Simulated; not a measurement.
FeS2 (marcasite type, space group Pnnm)

```
FeS2
1.0
    4.43883     0.00000     0.00000
    0.00000     5.40951     0.00000
    0.00000     0.00000     3.38961
Fe S
2 4
Direct
  0.00000   0.00000   0.00000
  0.50000   0.50000   0.50000
  0.20628   0.37518   0.00000
  0.70628   0.12482   0.50000
  0.29372   0.87518   0.50000
  0.79372   0.62482   0.00000
```

The slice is a (100) plane (indices of the conventional cell) through the point (0.294, 0.875, 0.500) (fractional), spanned by u = [001] and v = [010] in vectors of this cell: u (3.39 Å) and v (5.41 Å, at 90° to u). It covers one period; positions are fractions (u, v).

Method: PBE (plane waves to 420 eV, PAW, scalar-relativistic). k mesh 8×6×10. These are valence fields of a PAW run, semicore shells included where kept as valence: close to a nucleus they are smooth pseudo fields. FeS2 is run without spin polarisation. FeS2 was relaxed with its symmetry unable to fall. Relaxed FeS2 has the space group of a phase filed in the COD or a table of measured cells, and wasn't matched to it further.

**Question.** Predict the map of the electrostatic potential energy of an electron, from the cell's mean on the slice.

**Answer.** 
```
|xxxxxx158898851xxxxx|
|xxxxx02689998620xxxx|
|xxxxx04789998740xxxx|
|xxxx0368999998630xxx|
|xx00357899999875300x|
|00135789999999875310|
|23456889999999886543|
|33456788888888876543|
|12346777766677776432|
|00134565432345654310|
|00023431000001343200|
|00012200xxxxx0022100|
|0001100xxxxxxx001100|
|000110xxxxxxxxx01100|
|222210xxxxxxxxx01222|
|444420xxxxxxxxx02444|
|666530xxxxxxxxx03566|
|877640xxxxxxxxx04677|
|8887520xxxxxxx025788|
|99987410xxxxx0147899|
|99998642000002468999|
|99998875432345788999|
|88999887666667889998|
|77888888777778888887|
|45667888887888887665|
|00246788877788876420|
|xx00257777777775200x|
|xxxx0257777777520xxx|
|xxxxx04677777640xxxx|
|xxxxx02577777520xxxx|
|xxxxxx157888751xxxxx|
|xxxxxx057888750xxxxx|
```
Scale: ten equal steps from 2.00 (start of '0') to 10.41 (end of '9'), in the order '0123456789'. Values: electrostatic potential energy of an electron, from the cell's mean, in eV. The map has 20 points along u (one character each, u = 0 at the left) and 32 along v (v = 0 in the bottom row). Points within 0.9 Å of a nucleus are blanked (x), as the pseudised field means little there. Values under 2 eV are set to 2. The zero, the cell's mean, hangs on the PAW cores.
